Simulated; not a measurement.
## Is this ZnF3 stable against decomposition?

These are results of DFT PBE, scalar-relativistic, plane waves, PAW, not measurements. Settings: cutoff 420 eV, Γ-centred meshes spaced at most about 0.3 Å⁻¹, and about 0.25 Å⁻¹ or finer for metals (2π included), Gaussian smearing. No spin polarisation.

The zero of energy is the elements' standard structures at the same level (F₂ as a molecule); no fitted shifts are applied.

Temperature and zero-point effects are left out. In ZnF3 Pmmm an odd number of electrons in the primitive cell allows no gap without spin; a larger cell or a magnetic state could open one. A magnetic state wasn't ruled out in cells without spin, among them ZnF3 Pmmm.

The competitors are the elements and 1 reference phase of this chemical system (from databases or known types: ZnF2), relaxed at the same level; other known phases may be missing.

The candidate was reached from: 6-connected net, bridging atoms on its edges.

```cif
data_structure
_symmetry_space_group_name_H-M 'P 1'
_symmetry_Int_Tables_number 1
_cell_length_a 3.8646
_cell_length_b 6.3168
_cell_length_c 7.6988
_cell_angle_alpha 90.000
_cell_angle_beta 90.000
_cell_angle_gamma 90.000
_cell_volume 187.94
loop_
_atom_site_label
_atom_site_type_symbol
_atom_site_fract_x
_atom_site_fract_y
_atom_site_fract_z
_atom_site_occupancy
Zn1 Zn 0.00000 0.00000 0.25019 1
Zn2 Zn 0.00000 0.00000 0.74981 1
Zn3 Zn 0.00000 0.50000 0.00000 1
F1 F 0.50000 0.00000 0.25837 1
F2 F 0.00000 0.00000 0.00000 1
F3 F 0.00000 0.00000 0.50000 1
F4 F 0.00000 0.69372 0.21051 1
F5 F 0.00000 0.30628 0.21051 1
F6 F 0.50000 0.00000 0.74163 1
F7 F 0.00000 0.69372 0.78949 1
F8 F 0.00000 0.30628 0.78949 1
F9 F 0.50000 0.50000 0.00000 1
```

Question: Is it stable, and against what?

Answer: Not stable. Its formation energy is -1.598 eV/atom. The lowest competing mixture at this composition is this:

```json
{"phase": "F₂ gas", "space group": "-", "source": "element", "share of atoms": "0.2500", "ΔE_f (eV/atom)": "0.000"}
{"phase": "ZnF2", "space group": "P4_2/mnm (No. 136)", "source": "Materials Project", "share of atoms": "0.7500", "ΔE_f (eV/atom)": "-2.293"}
```

The mixture lies at -1.720 eV/atom, and the candidate lies 122 meV/atom above it. The candidate matches no cell in the subsets of the Crystallography Open Database and the Materials Project at hand. At finite temperature the entropy of the gas favours decomposition further.
